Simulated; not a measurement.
**How far is this MnInCu from the hull?**

Method: DFT PBE, scalar-relativistic, plane waves, PAW. All cells share a 420 eV cutoff and Γ-centred k meshes spaced at most about 0.3 Å⁻¹ (about 0.25 or finer for metals, 2π included). Spin is collinear in cells that carry moments; the others ran without spin or lost their moments.

Energies over the elements count from the elements' standard structures at the same level, with no fitted energy shifts.

All energies are static (0 K, no zero-point motion). The magnetic state reached may not be the lowest.

The competitors are the elements and 12 reference phases of this chemical system (from databases or known types, among them In2Cu, In3Cu, In3Cu7, In7Cu10, InCu, InCu2, InCu3, Mn4Cu), relaxed at the same level; some compounds that the Crystallography Open Database lists (In4Cu9) aren't among them, so the margin is a lower bound.

The candidate was reached from: random cell.

```
Mn In Cu
1.0
     3.75200    0.00000    0.00000
     0.00000    3.75200    0.00000
     0.00000    0.00000    4.82823
Mn In Cu
1 1 1
Cartesian
  0.0000 0.0000 0.0000
  1.8760 1.8760 0.0000
  0.0000 0.0000 2.4141
```

Question: Where does it stand against these competitors?

Answer: Not stable. Its formation energy is 0.884 eV/atom. The lowest competing mixture at this composition is this:

```
  phase    space group             source  share of atoms  ΔE_f (eV/atom)
     Mn              -            element          0.3333           0.000
     In              -            element          0.1000         -0.0017
In7Cu10  C2/m (No. 12)  Materials Project          0.5667          -0.012
```

The lowest database cell of In (-0.0017) lies slightly below the reference, hence the non-zero entry.

The mixture lies at -0.007 eV/atom, and the candidate lies at least 0.89 eV/atom above it. The candidate matches no cell in the subsets of the Crystallography Open Database and the Materials Project at hand. A phase this far over the hull is unlikely to be made. It carries parallel moments up to 3.2 μB.
